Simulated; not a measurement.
## EuH4 and its competing phases

Theory: DFT PBE, scalar-relativistic, plane waves, PAW. Settings: cutoff 420 eV, Γ-centred meshes spaced at most about 0.3 Å⁻¹, and about 0.25 Å⁻¹ or finer for metals (2π included), Gaussian smearing. Spin is collinear.

Energies over the elements count from the elements' standard structures at the same level (H₂ as a molecule), with no fitted energy shifts.

All energies are static (0 K, no zero-point motion). With hydrogen, zero-point motion can shift formation energies by some tens of meV/atom. The 4f shell of Eu is treated without a Hubbard U, which places its levels poorly. Another magnetic order may lie lower.

The competitors are the elements and 1 reference phase of this chemical system (from databases or known types: EuH2), relaxed at the same level; other known phases may be missing.

The candidate was reached from: PbF4 type (I4/mmm).

```xyz
5
Lattice="-2.0357 2.0357 3.4128 2.0357 -2.0357 3.4128 2.0357 2.0357 -3.4128" Properties=species:S:1:pos:R:3 pbc="T T T"
Eu    0.0000    0.0000    0.0000
H     0.0000    0.0000    4.5423
H     0.0000    2.0357    0.0000
H     2.0357    0.0000    0.0000
H     0.0000    0.0000    2.2832
```

The lowest competing mixture at this composition:

| phase | space group | source | share of atoms | ΔE_f (eV/atom) |
| --- | --- | --- | --- | --- |
| H₂ gas | - | element | 0.4000 | 0.000 |
| EuH2 | Pnma (No. 62) | Materials Project | 0.6000 | -0.584 |

Question: What are the hull's energy here, the candidate's formation energy and its margin?

Answer: The hull lies at -0.350 eV/atom, the weighted sum of the last column. The candidate has 0.424 eV/atom, which is 0.77 eV/atom above it. The candidate matches no cell in the subsets of the Crystallography Open Database and the Materials Project at hand. Such a cell could exist only far from equilibrium. It carries parallel moments up to 6.0 μB.
